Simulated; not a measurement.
The following input was run with an electronic-structure code.

```yaml
crystal:
  lattice:
    - [2.9780358236, -0.0196063443, -0.0214650498]
    - [-0.0196063443, 3.0883290053, -0.0190966993]
    - [-0.0214650498, -0.0190966993, 3.0187474683]
  atoms:
    - { symbol: Al, position: [-0.0094232253, 0.0028920129, -0.0017278693] }
    - { symbol: Os, position: [0.5094232253, 0.4971079871, 0.5017278693] }
basis:
  ecutwfc: 420
kpoints:
  mp_grid: { grid: [12, 12, 12] }
hamiltonian:
  xc: pbe
scf:
  occupations: { method: gaussian, width: 0.1 }
output:
  forces: true
  stress: true
  eigenvalues: true
  populations: true
```

Launched with
```bash
dft run input.yaml --threads 1 --pin off --max-ram 1331MiB --backend cpu --events-out ev --progress --plain --runs-dir out
```

The calculation used DFT PBE, scalar-relativistic, plane waves, PAW.

Part of what the program printed, abridged:

```
Pseudopotentials: kind: paw
Pseudopotential: Al, paw, valence charge 3, recommended cutoff 420 eV (normal)
Pseudopotential: Os, paw, valence charge 16, recommended cutoff 420 eV (normal)
Functional definition: PBE
Crystal: 2 atoms, lattice volume = 27.760 Å³
Basis set: ecut = 420 eV, 531 PW (Γ), exchange–correlation on 40×48×48 points (8 copies of the dense FFT grid, shifted against one another)
Bands: 14, of which v1, the nominal top of the filled ones, is band 10 counted from 1 (9 counted from 0)
Symmetry: 1 space group operations
Space group: P1 (ITA 1), of the structure as read, at distance tolerance 3.0e-5 Å
k-points: 868 of 1728 (time reversal used)
Initial density: superposition of atomic densities (neutral atoms: chi_scale 0, normalization atom), corrected by the library's trained network
Initial wavefunctions: pseudopotential atomic-orbital guess
Functional: x = pbe(κ = 0.804, μ = 0.21951497), c = pbe(β = 0.06672455)
SCF iter   1: F=—  HF=-11922.767386 eV  |F-HF|=—  |Δ(HF+E_count)|=         —  Δρ=4.35e-3  dr2=3.39e-3  ethr=1.77e-3  ⟨swp⟩=4.3  Hψ=56765  notcnv=0
SCF iter   2: F=—  HF=-11922.767564 eV  |F-HF|=—  |Δ(HF+E_count)|=   1.78e-4  Δρ=2.64e-3  dr2=1.57e-3  ethr=1.78e-5  ⟨swp⟩=1.0  Hψ=19167  notcnv=0
SCF iter   3: F=—  HF=-11922.767341 eV  |F-HF|=—  |Δ(HF+E_count)|=   2.23e-4  Δρ=2.78e-4  dr2=6.02e-6  ethr=8.27e-6  ⟨swp⟩=2.1  Hψ=15025  notcnv=0
SCF iter   4: F=—  HF=-11922.767313 eV  |F-HF|=—  |Δ(HF+E_count)|=   2.85e-5  Δρ=5.63e-5  dr2=8.60e-7  ethr=3.17e-8  ⟨swp⟩=2.1  Hψ=17325  notcnv=0
SCF iter   5: F=-11922.767312 eV  HF=-11922.767312 eV  |F-HF|=2.19e-8  |Δ(HF+E_count)|=   1.54e-7  Δρ=1.13e-5  dr2=3.71e-8  ethr=4.52e-9  ⟨swp⟩=2.1  Hψ=16817  notcnv=0
SCF iter   6: F=-11922.767312 eV  HF=-11922.767312 eV  |F-HF|=3.57e-10  |Δ(HF+E_count)|=   7.53e-9  Δρ=2.06e-6  dr2=8.30e-10  ethr=1.95e-10  ⟨swp⟩=2.5  Hψ=43350  notcnv=0
SCF 1 converged in 6 iterations: F = -11922.767312 eV  dr2 = 8.30e-10
SCF converged after 6 iterations
Free energy (F): -11922.767312 eV
Harris-Foulkes:  -11922.767312 eV  (|F-HF|=3.57e-10)
Internal energy: -11922.760979 eV  (E = F + TS)
E sigma→0 (E₀):  -11922.764146 eV
Entropy (-TS):   -0.006334 eV (-3.167 meV/atom)
Fermi energy:    16.999745 eV
--- Per-component energies (eV) ---
  E_band       = -151.359220
  E_kinetic    = 590.526394
  E_local      = -1305.472163  (includes V_loc(G=0)·N_el)
  E_nonlocal   = 7.869204
  E_hartree    = 542.384230
  E_xc         = -308.081172
  E_vxc        = -315.127587  (∫ρ·V_xc dr)
  E_paw        = -9479.666794  (= ΣΔE_a)
  E_vpaw       = -213.923057  (= ΣTr[D̂ρ^β])
  E_aug_tail   = -0.000072  (compensation charges beyond the density's cutoff)
  E_ewald      = -1970.320605
  E_smearing   = -0.006334  (= −TS)
--- Forces (eV/Å), atoms counted from 1 ---
  atom   1  Al     0.44918193    -0.12180033     0.10572095
  atom   2  Os    -0.44919562     0.12180914    -0.10572639
--- Stress (GPa, compression-positive) ---
        0.969328       1.772391       2.186007
        1.772391      -5.003475       1.890711
        2.186007       1.890711      -1.271155
  P = ⅓ Tr σ = -1.7684 GPa (-17.684 kbar)
--- Band table (eV; the first three rows and the last of 868) ---
  k-point 0: bands = ["-68.2077", "-27.6362", "-27.6021", "-27.5799", "6.2824", "12.9808", "12.9981", "17.2251", "17.3734", "17.5454", "21.8462", "22.5170", "22.9374", "28.1214"]
  k-point 1: bands = ["-68.2072", "-27.6351", "-27.6156", "-27.5789", "6.4229", "13.0349", "13.0474", "16.9907", "17.3239", "17.4016", "21.8930", "22.1887", "23.2422", "27.8285"]
  k-point 2: bands = ["-68.2058", "-27.6525", "-27.6318", "-27.5759", "6.8343", "13.1402", "13.1806", "16.4449", "16.8524", "17.4458", "20.7139", "23.0159", "24.0019", "26.8724"]
  k-point 867: bands = ["-68.1860", "-27.7702", "-27.7590", "-27.7450", "11.8851", "11.9219", "11.9860", "18.9673", "19.0417", "19.3531", "20.2681", "20.3734", "20.6990", "25.2720"]
--- Löwdin populations: 2 sites ---
  site symbol q [e]
     0     Al      3.0556
     1     Os     15.8050
  spilling = 0.007333 (of n_electrons = 19.000000)
```

The calculation finished and met its thresholds.

Spin–orbit coupling is left out, which can shift energies with elements as heavy as these.

Time and hardware: the PBE single point behind this (2 atoms in its input) needed 60 s (wall time) on one thread (processor not recorded). The program was a development build.
